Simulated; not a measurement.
SnO₂:
```xyz
6
Lattice="3.5482 0.0000 0.0000 0.0000 3.5482 0.0000 0.0000 0.0000 5.4313" Properties=species:S:1:pos:R:3 pbc="T T T"
Sn     0.0000     0.0000     0.0000
Sn     1.7741     1.7741     2.7156
O      0.0000     1.7741     0.9602
O      0.0000     1.7741     3.6758
O      1.7741     0.0000     1.7555
O      1.7741     0.0000     4.4711
```

Relaxed with r²SCAN. Special points in fractions of this cell's reciprocal vectors: Γ (0.000, 0.000, 0.000); X (0.000, 0.500, 0.000); M (0.500, 0.500, 0.000); Z (0.000, 0.000, 0.500); R (0.000, 0.500, 0.500); A (0.500, 0.500, 0.500).

### Question
List the band energies nearest the valence-band maximum at these points for r²SCAN in a plane-wave PAW code.

### Answer
In eV from the valence-band maximum; about four levels below and three above (degenerate sets whole), none deeper than 8.9 eV; … stands for higher levels left out; points with the same levels are listed once.

```tsv
k	below	above
Γ	-0.81 -0.37 -0.13 -0.13	1.72 4.91 8.25
X	-1.17 -1.17 -0.48 -0.48	5.32 5.32 8.67 8.67
M	-0.41 -0.41 0.00 0.00	6.59 6.59 8.44 8.44
Z	-1.10 -1.10 -0.08 -0.08	4.25 4.25 7.38 7.38
R	-1.31 -1.31 -1.23 -1.23	5.59 5.59 9.33 9.33
A	-0.44 -0.44 -0.41 -0.41	6.96 6.96 …
```

Space group P4_2/nmc. A made-up cell: these elements were put on the sites of a structure type; neither database checked (COD, Materials Project) lists it. It is not the phase usual at ambient conditions (space group No. 136). Symmetry was held in the r²SCAN relaxation. At this level the phase is mechanically unstable. Scalar-relativistic: spin–orbit coupling is off unless named, which matters more the heavier the elements.

Potentials: the earlier of the program's two PAW sets. The files were generated under PBE; for other functionals the program regenerates the frozen cores, and for LDA and PBEsol the local potential too.
